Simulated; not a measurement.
The relaxed structure here is a generated cell of BAs: the first start was made by a random draw of sites in a space group, and the end was not matched to a known phase here, so it may be hypothetical. Known forms of BAs include space group No. 216.

The end point of a relaxation of BAs. Computed with PBEsol (plane waves to 420 eV, PAW, scalar-relativistic).

```xyz
2
Lattice="0.0000 2.2840 2.2840 2.2840 0.0000 2.2840 2.2840 2.2840 0.0000" Properties=species:S:1:pos:R:3 pbc="T T T"
As     0.0000     0.0000     0.0000
B      2.2840     2.2840     2.2840
```

Task: Find the space group and the Wyckoff positions (tolerance 0.01 Å).

Result: Space group Fm-3m (No. 225); a = b = c = 4.568 Å, α = β = γ = 90.00°

| atom | site | symmetry | x | y | z |
|---|---|---|---|---|---|
| As | 4a | m-3m | 0.0000 | 0.0000 | 0.0000 |
| B | 4b | m-3m | 0.5000 | 0.5000 | 0.5000 |

This is the rock salt type.

Task: Give the shortest distances between elements (the closest pairs, up to four, under 3.6 Å).

Result: As–B 2.28 Å; As–As 3.23 Å; B–B 3.23 Å.

```json
{
 "volume_per_atom": "11.91 Å³",
 "band_gap": "no gap (metallic)",
 "Density of states at the Fermi level": "about 0.40 states/eV/atom (0.05 eV Fermi–Dirac broadening, 18×18×18 k-mesh)"
}
```

No spin polarisation in the result.

The run could not lower the symmetry of its start; a shaken copy of this end point relaxes with PBEsol to F-43m (No. 216), 0.84 eV/atom lower.
